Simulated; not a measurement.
**Is this CsH₃ stable against decomposition?**

The calculation used DFT PBE, scalar-relativistic, plane waves, PAW. Settings: cutoff 420 eV, Γ-centred meshes spaced at most about 0.3 Å⁻¹ (2π included), Gaussian smearing. No spin polarisation.

Energies over the elements count from the elements' standard structures at the same level (H₂ as a molecule), with no fitted energy shifts.

Temperature and zero-point effects are left out. No dispersion correction is applied, so the spacing and binding between layers, chains or molecules are poorly described (CsH3 P-6m2). With hydrogen, zero-point motion can shift formation energies by some tens of meV/atom.

The competitors are the elements and 1 reference phase of this chemical system (from databases or known types: CsH), relaxed at the same level; other known phases may be missing.

The candidate was reached from: random cell.

```cif
data_structure
_symmetry_space_group_name_H-M 'P 1'
_symmetry_Int_Tables_number 1
_cell_length_a 7.9858
_cell_length_b 7.9858
_cell_length_c 5.6037
_cell_angle_alpha 90.000
_cell_angle_beta 90.000
_cell_angle_gamma 120.000
_cell_volume 309.49
loop_
_atom_site_label
_atom_site_type_symbol
_atom_site_fract_x
_atom_site_fract_y
_atom_site_fract_z
_atom_site_occupancy
Cs1 Cs 0.00000 0.00000 0.00000 1
H1 H 0.66667 0.33333 0.56691 1
H2 H 0.66667 0.33333 0.43309 1
H3 H 0.00000 0.00000 0.50000 1
```

Question: Where does it stand against these competitors?

Answer: Not stable. Its formation energy is 0.099 eV/atom. The lowest competing mixture at this composition is this:

```
 phase      space group         source  share of atoms  ΔE_f (eV/atom)
H₂ gas                -        element          0.5000           0.000
   CsH  Fm-3m (No. 225)  textbook type          0.5000          -0.161
```

The mixture lies at -0.081 eV/atom, and the candidate lies 180 meV/atom above it (179 meV/atom from unrounded values). The candidate matches no cell in the subsets of the Crystallography Open Database and the Materials Project at hand. At finite temperature the entropy of the gas favours decomposition further. It holds H–H pairs as short as in free H₂ molecules (shortest 0.75 Å).
